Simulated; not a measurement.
La (dhcp (α-La type), P6_3/mmc) at seven volumes, the unnamed program at the PBEsol level (PAW), shape and atoms relaxed at each. One row is withheld.

```csv
V (Å³/atom),P (GPa)
30.844,2.88
31.861,?
32.877,0.85
33.894,0.00
34.911,-0.75
35.928,-1.42
36.945,-2.02
```

Question: Fit the shown pressures and predict the withheld one.

Answer: Third-order Birch–Murnaghan: P = (3/2)B₀(x^(7/2) − x^(5/2))[1 + (3/4)(B′ − 4)(x − 1)] with x = (V₀/V)^(2/3). Least squares on the six rows gives V₀ = 33.897 Å³/atom, B₀ = 26.64 GPa, B′ = 2.93. At V = 31.861, x = 1.0422 and P = 1.80 GPa. The run itself gave 1.81 GPa.

The cell was relaxed with PBEsol under the symmetry of its start. Spin–orbit coupling is left out wherever it is not named.

Potentials: the earlier of the program's two PAW sets. The files were generated under PBE; for other functionals the program regenerates the frozen cores, and for LDA and PBEsol the local potential too.
